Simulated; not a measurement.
Given:

HfSiO$_{4}$:
```
CELL_PARAMETERS angstrom
     -3.32265     3.32265     3.00712
      3.32265    -3.32265     3.00712
      3.32265     3.32265    -3.00712
ATOMIC_POSITIONS crystal
  Hf 0.00000 0.00000 0.00000
  Hf 0.75000 0.25000 0.50000
  Si 0.25000 0.75000 0.50000
  Si 0.50000 0.50000 0.00000
  O  0.13473 0.31893 0.81581
  O  0.06893 0.75312 0.68419
  O  0.50312 0.31893 0.18419
  O  0.06893 0.38473 0.31581
  O  0.61527 0.93107 0.68419
  O  0.68107 0.86527 0.18419
  O  0.24688 0.93107 0.31581
  O  0.68107 0.49688 0.81581
```

This is the PBE-relaxed structure. Cartesian axes are those of the cell as given.

Question: All from PBE in a plane-wave PAW code, unless another level is named. Estimate the smallest direct gap on the standard path.

Answer: 5.64 eV.

Question: Give the formation energy from the elements (no fitted shifts).

Answer: -3.12 eV/atom.

Question: Next, the band gap?

Answer: 5.31 eV (indirect).

Question: Predict the weight of the valence-edge state by species (Voronoi cells).

Answer: O 98 %.

Question: And the conduction-band minimum?

Answer: off the standard path, at k = (0.229, 0.229, 0.208).

Space group I4_1/amd. The PBE relaxation kept the symmetry of its start. No spin polarisation was allowed. The references are the lowest solids computed at this level, not always the standard phases (solids in place of the gases). Scalar-relativistic: spin–orbit coupling is off unless named, which matters more the heavier the elements.

Potentials: the later of the program's two PAW sets.
